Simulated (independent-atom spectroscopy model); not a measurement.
Electron backscattering and penetration of LuHg

Material: LuHg, density 13.29 g/cm³ (from a cell in the Crystallography Open Database). Monte Carlo simulation with 6000 electron tracks, free-atom Dirac elastic cross sections and the Joy-Luo stopping power; no straggling, secondaries or channelling.

Beam tilt 60° from the normal.

```
beam (keV)  backscatter coefficient  mean exit energy / beam energy  depth holding 99 % of tracks (nm)  median deposition depth (nm)  radius holding 90 % of exits (nm)
         2                     0.58                            0.75                                 27                           5.6                                 15
        25                     0.63                            0.84                               1000                           260                                520
        30                     0.65                            0.84                               1300                           340                                680
```

Run: 1.3 s of CPU time on 1 thread of Intel(R) Xeon(R) Processor @ 2.60GHz (shared host), peak memory 0.87 GiB.
